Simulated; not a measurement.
**How far is this Te3Pb4Se from the hull?**

Theory: DFT PBE, scalar-relativistic, plane waves, PAW. All cells share a 420 eV cutoff and Γ-centred k meshes spaced at most about 0.3 Å⁻¹ (2π included). No spin polarisation.

The zero of energy is the elements' standard structures at the same level; no fitted shifts are applied.

All energies are static (0 K, no zero-point motion). These runs have no spin–orbit coupling, which can matter for Pb and Te. The reference forms of Se and Te are held partly by dispersion forces, which this level lacks.

The competitors are the elements and 6 reference phases of this chemical system (from databases or known types: PbSe, Te3Se, TePb, TePb2Se, TeSe, TeSe2), relaxed at the same level; other known phases may be missing.

The candidate was reached from: a relaxed cell, shaken at random and relaxed again.

```cif
data_structure
_symmetry_space_group_name_H-M 'P 1'
_symmetry_Int_Tables_number 1
_cell_length_a 7.9723
_cell_length_b 6.5351
_cell_length_c 7.9460
_cell_angle_alpha 65.971
_cell_angle_beta 48.477
_cell_angle_gamma 65.551
_cell_volume 276.74
loop_
_atom_site_label
_atom_site_type_symbol
_atom_site_fract_x
_atom_site_fract_y
_atom_site_fract_z
_atom_site_occupancy
Te1 Te 0.24234 0.24234 0.25766 1
Te2 Te 0.74234 0.74234 0.75766 1
Te3 Te 0.99405 0.99405 0.00595 1
Pb1 Pb 0.50164 0.03188 0.49836 1
Pb2 Pb 0.74249 0.25793 0.74207 1
Pb3 Pb 0.03188 0.50164 0.96812 1
Pb4 Pb 0.25793 0.74249 0.25751 1
Se1 Se 0.48529 0.48529 0.51471 1
```

The lowest competing mixture at this composition:

```tsv
phase	space group	source	share of atoms	ΔE_f (eV/atom)
PbSe	Fm-3m (No. 225)	Materials Project	0.2500	-0.565
TePb	Fm-3m (No. 225)	textbook type	0.7500	-0.408
```

Question: What are the hull's energy here, the candidate's formation energy and its margin?

Answer: The hull lies at -0.447 eV/atom, the weighted sum of the last column. The candidate has -0.434 eV/atom, which is 13 meV/atom above it. The candidate matches no cell in the subsets of the Crystallography Open Database and the Materials Project at hand. That margin is within the range where metastable phases are often made. Whether it is a true minimum wasn't tested by phonons.
